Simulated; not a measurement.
Does relaxation matter for the field gradients of TlAg₃Te₂?

Start: an entry of the Crystallography Open Database (COD).

Space group Cmmm (No. 65); a = 4.6000, b = 15.4500, c = 4.7600 Å.

| site | Wyckoff | site symmetry | x | y | z |
| --- | --- | --- | --- | --- | --- |
| Tl | 2a | mmm | 0.0000 | 0.0000 | 0.0000 |
| Ag2 | 2c | mmm | 0.5000 | 0.0000 | 0.5000 |
| Ag3 | 4i | m2m | 0.5000 | 0.1850 | 0.0000 |
| Te | 4j | m2m | 0.5000 | 0.3750 | 0.5000 |

One atom of each set is listed; the run and its k-mesh use a cell of 6 atoms with edges of 8.06, 8.06, 4.76 Å.

All values are calculated (DFT, PBE, plane waves and PAW, scalar-relativistic, 420 eV cutoff, Γ-centred 8×8×7 k-points, Fermi–Dirac smearing 0.05 eV), not measured.

The largest force at the start is 1.4 eV/Å. Relaxing the ions at fixed cell moves them by 0.394 Å at most (atom 5, Te) and 0.245 Å rms.

```
site  moved (Å)                                        first shell before                                    first shell after  V_zz before (10²¹ V/m²)  η before
  Tl      0.000                       4 Te at 3.06 Å, 8 Ag at 3.31–3.67 Å                  8 Ag at 3.31–3.79 Å, 4 Te at 3.33 Å                     21.0      0.54
 Ag2      0.000            4 Te at 3.00 Å, 4 Tl at 3.31 Å, 4 Ag at 3.72 Å       4 Te at 3.27 Å, 4 Tl at 3.31 Å, 4 Ag at 3.84 Å                     8.16      0.07
 Ag3      0.157  4 Ag at 3.05–3.72 Å, 6 Te at 3.44–3.78 Å, 2 Tl at 3.67 Å                           2 Ag at 2.86 Å, angle 107°                     1.71      0.01
  Te      0.394       8 Ag at 3.00–3.78 Å, 2 Tl at 3.06 Å, 1 Te at 3.86 Å  8 Ag at 3.27–3.38 Å, 2 Tl at 3.33 Å, 2 Te at 3.84 Å                   -17.56      0.03
```

(1) How do the gradients change?

## Answers

(1) 

```csv
site,V_zz after,η after,change of V_zz
Tl,-11.20,0.84,–
Ag2,6.24,0.03,-1.92
Ag3,1.90,0.06,+0.19
Te,-4.62,0.48,+12.94
```

The largest change of V_zz along a kept axis is on Te, from -17.56 to -4.62. In per cent, |V_zz| changes by -24 on Ag, -74 on Te (all sites that start above 2, bar those whose gradient vanishes or changes sign or whose main axis turns by over 40°). Where |V_zz| stays above 0.1 and the axes keep their order, η moves most on Te, from 0.03 to 0.48. On Tl the largest principal value lies along another axis in the second run, so the two V_zz can't be compared directly.

At this cell the principal stresses reach 5 GPa in size with PBE, which can matter for small gradients. The run finds no gap above 0.1 eV (a metal, or nearly one), so the gradients can move by 10 % or more with the k-mesh. Spin–orbit coupling is left out, which by the program's warning shifts gradients at and beside heavy atoms such as Tl by some per cent, and by up to a factor of two.

Time and hardware: of two timed runs behind this (inputs of 6 atoms), the shorter took 2.2 min of wall time and the longer 6.6 min, on one thread of Arm Neoverse N1. Launch command: `dft run input.yaml --threads 1 --pin off --max-ram 3072MiB --backend cpu --events-out ev --progress --plain --runs-dir out`. The hosts were shared with other jobs. The program was a development build.
